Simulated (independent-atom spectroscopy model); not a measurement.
Calculated for a thin film: kinematic factor at the mean atomic weight, Rutherford cross section in the laboratory frame with L'Ecuyer screening, area = atoms × cross section. Energy loss, isotope splitting and nuclear resonances are left out, resolution is ideal, and atoms about as light as the ion give no peak. Conditions: 3 MeV ⁷Li ions, scattering angle 150°.

Task: Every element of the compound shows at least one peak. Which elements are present, and in what ratio?

| energy (keV) | relative intensity |
| --- | --- |
| 515 | 1.4 |
| 2250 | 100.0 |

In this model the signal per atom, relative to the largest, is 0.0279 for the peak at 515, 1.00 for the peak at 2250.

Result: Zr₂O. Assignments: 515 O, 2250 Zr. Intensity over signal per atom gives O 1.4/0.0279 ≈ 50, Zr 100.0/1.00 ≈ 100, in the ratio 1 : 2.
